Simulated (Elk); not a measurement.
Si (Fd-3m): what TB-mBJ changes

```
CELL_PARAMETERS angstrom
0.00000 2.71356 2.71356
2.71356 0.00000 2.71356
2.71356 2.71356 0.00000
ATOMIC_POSITIONS crystal
Si 0.25000 0.25000 0.25000
Si 0.00000 0.00000 0.00000
```

The conventional cell has a = 5.427 Å, b = 5.427 Å, c = 5.427 Å, α = 90.00°, β = 90.00°, γ = 90.00°. Around Si (atom 1) lie 4 Si at 2.35 Å.

Level of theory, where no other is named: LDA, all-electron APW+lo in Elk 11.2.3 with local patches, scalar-relativistic. k mesh 8×8×8, Fermi-Dirac smearing of 0.027 eV, RKmax 7.5. Cell and positions are as listed in the database, not relaxed.

Q: The LDA gap on a 16×16×16 mesh is 0.477 eV. What does the TB-mBJ potential give (16×16×16 mesh)?

A: 1.234 eV with c = 1.129; the least direct gap is 3.215 eV.

Q: How do the optical peaks compare (independent particles; heights depend on the line widths given, and the highest peak can be another feature in each run)?

A: LDA:

```
Window top                 : 20 eV
Line width                 : 0.1088 eV
Further gaussian width     : 0.3 eV
Highest loss peak energy x : 17.02 eV
Highest loss peak height x : 8.254
Highest eps2 peak energy x : 3.673 eV
Highest eps2 peak height x : 34.08
```

TB-mBJ:

```
Window top                 : 20 eV
Line width                 : 0.1905 eV
Further gaussian width     : 0.3 eV
Highest loss peak energy x : 17.44 eV
Highest loss peak height x : 6.614
Highest eps2 peak energy x : 4.284 eV
Highest eps2 peak height x : 26.15
```

Q: How do the band masses compare? Directions are Cartesian, branches that no parabola fits are left out, and branches are counted from each run's own edge, so equal numbers needn't be the same band.

A: LDA:

- Band gap: 0.4773 eV

```
      side  k a (r.l.u.)  k b (r.l.u.)  k c (r.l.u.)  direction  number  level from edge (eV)  band mass (mₑ)
conduction         0.438         0.438             0        100       1                     0           0.191
conduction         0.438         0.438             0        001       1                     0           0.926
conduction         0.438         0.438             0        110       1                     0           0.192
conduction         0.438         0.438             0        111       1                     0            0.26
   valence             0             0             0        100       3                     0          -0.162
   valence             0             0             0        100       2                     0          -0.263
   valence             0             0             0        100       1                     0          -0.263
   valence             0             0             0        110       3                     0          -0.104
   valence             0             0             0        110       2                     0          -0.263
   valence             0             0             0        111       3                     0         -0.0932
```

TB-mBJ:

| Item | Value |
| --- | --- |
| Band gap | 1.234 eV |

```
      side  k a (r.l.u.)  k b (r.l.u.)  k c (r.l.u.)  direction  number  level from edge (eV)  band mass (mₑ)
conduction         0.438         0.438             0        100       1                     0           0.216
conduction         0.438         0.438             0        001       1                     0           0.934
conduction         0.438         0.438             0        110       1                     0           0.216
conduction         0.438         0.438             0        111       1                     0           0.291
   valence             0             0             0        100       3                     0          -0.213
   valence             0             0             0        100       2                     0          -0.341
   valence             0             0             0        100       1                     0          -0.341
   valence             0             0             0        110       3                     0          -0.137
   valence             0             0             0        110       2                     0          -0.341
   valence             0             0             0        111       3                     0          -0.122
   valence             0             0             0        111       2                     0          -0.836
   valence             0             0             0        111       1                     0          -0.836
```

Q: On TB-mBJ bands, with local fields and a 10×10×10 mesh, what does TDDFT give with the bootstrap kernel?

A: 

* Window top: 20 eV
* Line width: 0.1905 eV
* Further gaussian width: 0.3 eV
* Highest loss peak energy x: 17.57 eV
* Highest loss peak height x: 3.246
* Highest eps2 peak energy x: 4.005 eV
* Highest eps2 peak height x: 23.29

Q: How do the TB-mBJ gap and conduction levels move with ln V (eV, read on the k mesh of the ground-state run, against the valence maximum; volume scaled by ±3 % with shape and fractional positions held)?

A: 

```json
{
 "Gap slope": "1.618 eV",
 "TB-mBJ c slope": "-0.02432"
}
```

| name | level slope (eV) |
| --- | --- |
| Gamma | -0.61 |
| L | -3.3 |
| K | 1.44 |
| X | 1.98 |
| W | 0.21 |

Known limits: an audit marked the listed cell as up to 0.3 per cent off later refinements; TB-mBJ has no energy functional, levels alone carry meaning; semilocal gaps are low, and what follows the gap (onsets, screening, light masses) shifts with it; this read-out of Elk was held against a second program or published values on a few crystals only; spectra summed at the mesh points alone; without spin-orbit coupling, bands that meet at the valence top are not the light and heavy holes of experiment; TB-mBJ tends to narrow bands, so its masses often come out heavy; local fields cut at few waves.

Timing: 10 timed runs behind this (inputs of 2 atoms) needed 6.2 s to 3.6 min of wall time each (median 11 s), on one thread of Arm Neoverse V1. Launch command: `OMP_NUM_THREADS=1 elk`. The hosts were shared with other jobs.
